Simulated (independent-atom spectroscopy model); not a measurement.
Computed from tabulated neutron scattering lengths and cross sections; absorption goes as the wavelength, and magnetic scattering is left out. The tabulated length and coherent cross section of Ho come from different measurements.

Problem. Work out the neutron scattering length density of Ho₂Co₃Ge₅ (density 8.882 g/cm³).

Solution. With a formula mass of 869.6 g/mol there are N = 0.006151 formula units per Å³; 1 fm = 10⁻⁵ Å.

| element | atoms | b (fm) | atoms × b |
| --- | --- | --- | --- |
| Ho | 2 | 8.440 | 16.88 |
| Co | 3 | 2.490 | 7.47 |
| Ge | 5 | 8.185 | 40.93 |

The sum is 65.28 fm, so ρ = NΣb = 4.01 × 10⁻⁶ Å⁻², and total reflection ends at q = 4√(πρ) = 0.0142 Å⁻¹.
